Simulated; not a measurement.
CsBr:
```cif
data_BrCs
_chemical_formula_sum 'Cs1 Br1'
_space_group_name_H-M_alt 'P 1'
_space_group_IT_number 1
_cell_length_a 4.38949
_cell_length_b 4.38949
_cell_length_c 4.38949
_cell_angle_alpha 90.000
_cell_angle_beta 90.000
_cell_angle_gamma 90.000
loop_
_space_group_symop_operation_xyz
  'x, y, z'
loop_
_atom_site_label
_atom_site_type_symbol
_atom_site_fract_x
_atom_site_fract_y
_atom_site_fract_z
_atom_site_occupancy
Cs1 Cs 0.00000 0.00000 0.00000 1
Br1 Br 0.50000 0.50000 0.50000 1
```

A property workflow with plane-wave PAW PBE, all on one shared machine, so costs are rough. They are CPU times relative to one bare SCF run on the 6×6×6 mesh.

| step | k-mesh, cutoff | relative cost |
|---|---|---|
| first relaxation | 6×6×6, 420 eV | 5 |
| final relaxation | 6×6×6, 420 eV | 3 |
| SCF, bands and DOS | 6×6×6 (DOS: 10×10×10), 420 eV | 7 |
| effective masses | 6×6×6, 420 eV | 2 |
| six volumes for the equation of state | 6×6×6, 420 eV | 6 |

Space group Pm-3m (CsCl type). The cell was relaxed with PBE under the symmetry of its start. Spin–orbit coupling is left out wherever it is not named.

Potentials: the later of the program's two PAW sets.
